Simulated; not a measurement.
Task: Free-standing sheets of Hf2CO2, M2XT2 MXene (fcc sites)-type layer and FSi, capped honeycomb (chair)-type layer are relaxed with DFT-PBE with PAW potentials. Aligned at the vacuum level, what band offsets and what type of junction result?

Result: Hf2CO2: VBM -5.34, CBM -4.35 eV; FSi: VBM -6.44, CBM -5.76 eV. Valence offset 1.10 eV (Hf2CO2 higher), conduction offset 1.41 eV (FSi lower): type III (broken gap).

Mismatch of the primitive lattice constants: 3.274 against 3.967 Å, 17.5 %.

Natural alignment of Kohn–Sham levels: no interface dipole, strain or quasiparticle shift.

All cells were relaxed under the symmetry of their starts (and spin orders); stability against distortions was not tested throughout. Rows with no word on spin ran without spin polarisation. Spin–orbit coupling is left out wherever it is not named. Constructed layers (a layer type filled with these elements): Hf2CO2, M2XT2 MXene (fcc sites)-type layer; FSi, capped honeycomb (chair)-type layer.

Potentials: the earlier of the program's two PAW sets.
